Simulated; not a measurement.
Here is the system:

Ce:
```cif
data_Ce
_chemical_formula_sum 'Ce1'
_space_group_name_H-M_alt 'P 1'
_space_group_IT_number 1
_cell_length_a 3.29643
_cell_length_b 3.29643
_cell_length_c 3.29643
_cell_angle_alpha 60.000
_cell_angle_beta 60.000
_cell_angle_gamma 60.000
loop_
_space_group_symop_operation_xyz
  'x, y, z'
loop_
_atom_site_label
_atom_site_type_symbol
_atom_site_fract_x
_atom_site_fract_y
_atom_site_fract_z
_atom_site_occupancy
Ce1 Ce 0.00000 0.00000 0.00000 1
```

This is the r²SCAN-relaxed structure of fcc cerium in a nonmagnetic state.

Problem. All from r²SCAN in a plane-wave PAW code, unless another level is named. Estimate the density of states at the Fermi level.

Solution. 1.4 states/eV per atom (mean over ±0.08 eV).

Space group Fm-3m (fcc (Cu type)). The cell was relaxed with r²SCAN under the symmetry of its start. The workflow began spin-polarised and lost its moments. The volume lies over 15 % below that of γ-Ce, the fcc phase at room temperature, which has local 4f moments. The nonmagnetic state here is closer to the collapsed α phase, also fcc, and may not be the functional's lowest state. The 4f shell is in the valence. No Hubbard U is applied. Spin–orbit coupling is left out.

Potentials: the later of the program's two PAW sets.
